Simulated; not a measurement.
Li (fcc (Cu type)), relaxed and computed with several functionals (plane waves, PAW).

| functional | a (Å) |
|---|---|
| LDA | 4.234 |
| PBEsol | 4.322 |
| r²SCAN | 4.377 |
| r²SCAN+D4 | ___ |

Problem. Fill in the missing entries.

Solution. 
- r²SCAN+D4, a (Å): 4.371

Not the usual ambient phase: Li, fcc (Cu type). All cells were relaxed under the symmetry of their starts (and spin orders); stability against distortions was not tested throughout.

Potentials: the later of the program's two PAW sets.

The program is a plane-wave DFT code.
